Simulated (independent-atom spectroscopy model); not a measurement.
**ErCr₂Si₂: microprobe k-ratios**

Material: ErCr₂Si₂, density 6.379 g/cm³ (from a DFT-relaxed cell). Simulated microprobe data: single-scattering Monte Carlo (8000 tracks, Dirac elastic cross sections, Joy-Luo stopping), k-ratios against notional pure-element standards, absorption on the way out, no fluorescence or Coster-Kronig feeding. H to Be give no line.

Input settings:

```yaml
task: "epma"
elements: ["Er", "Cr", "Si"]
counts: [1, 2, 2]
density: 6.379   # g/cm^3
beam_energy: 15.0   # keV
take_off_angle: 52.5   # deg
```

Beam 15 keV at normal incidence, take-off angle 52.5°.

```
 line  mass share (%)  k-ratio  k / mass fraction  escaping fraction  mean depth (nm)
Er Lα            51.1    0.429               0.84               0.96              190
Cr Kα            31.8    0.335               1.05               0.96              220
Si Kα            17.2    0.129               0.75               0.58              280
```

Run: 0.74 s of CPU time on 1 thread of Intel(R) Xeon(R) Processor @ 2.60GHz (shared host), peak memory 0.87 GiB. The time includes the standards where they had not yet been cached.
